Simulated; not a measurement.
NiAu:
```xyz
4
Lattice="2.8391 0.0000 0.0000 0.0000 2.8391 0.0000 0.0000 0.0000 6.8097" Properties=species:S:1:pos:R:3 pbc="T T T"
Au     0.0000     1.4196     2.3488
Au     1.4196     0.0000     4.4609
Ni     0.0000     1.4196     6.1763
Ni     1.4196     0.0000     0.6334
```
The run is spin-polarised; directions of the spins, atom by atom: 0 0 ↑ ↑.

Relaxed with PBEsol. Special points in fractions of this cell's reciprocal vectors: Γ (0.000, 0.000, 0.000); X (0.000, 0.500, 0.000); M (0.500, 0.500, 0.000); Z (0.000, 0.000, 0.500); R (0.000, 0.500, 0.500); A (0.500, 0.500, 0.500).

### Question
List the band energies nearest the Fermi level at these points for PBEsol in a plane-wave PAW code.

### Answer
In eV from the Fermi level; about four levels below and three above (degenerate sets whole), none deeper than 8.9 eV; points with the same levels are listed once.

```csv
k,below,above
Γ ↑,-0.70 -0.54 -0.54 -0.51,5.18 9.72 9.72
X ↑,-0.45 -0.45 -0.31 -0.31,0.03 0.03 4.45 4.45
M ↑,-0.67 -0.67 -0.49 -0.49,0.55 0.55 5.54 5.54
Z ↑,-1.18 -0.82 -0.82 -0.54,0.22 2.01 11.20 11.20
R ↑,-1.22 -1.22 -0.41 -0.41,0.01 0.01 0.08 0.08
A ↑,-0.75 -0.75 -0.67 -0.67,3.15 3.15 3.49 3.49
Γ ↓,-0.91 -0.34 -0.07 -0.07,0.15 5.20 9.74 9.74
X ↓,-0.92 -0.92 -0.36 -0.36,0.24 0.24 0.26 0.26
M ↓,-0.28 -0.28 -0.08 -0.08,0.55 0.55 5.60 5.60
Z ↓,-0.95 -0.90 -0.32 -0.32,0.14 0.37 2.10
R ↓,-1.42 -1.42 -0.84 -0.84,0.11 0.11 0.17 0.17
A ↓,-0.36 -0.36 -0.28 -0.28,3.19 3.19 3.65 3.65
```

Space group P4/nmm. The start of the workflow was typed in or built on a structure type; neither database checked (COD, Materials Project) lists it. Whether it is the stable phase at ambient conditions was not checked. The cell keeps a stress of up to 0.3 GPa. The cell was relaxed with PBEsol under the symmetry of its start; its stability against distortions is not shown here. Magnetic state: ferromagnetic, the only order run, not a proven ground state. Scalar-relativistic: spin–orbit coupling is off unless named, which matters more the heavier the elements.

Potentials: the earlier of the program's two PAW sets. The files were generated under PBE; for other functionals the program regenerates the frozen cores, and for LDA and PBEsol the local potential too.
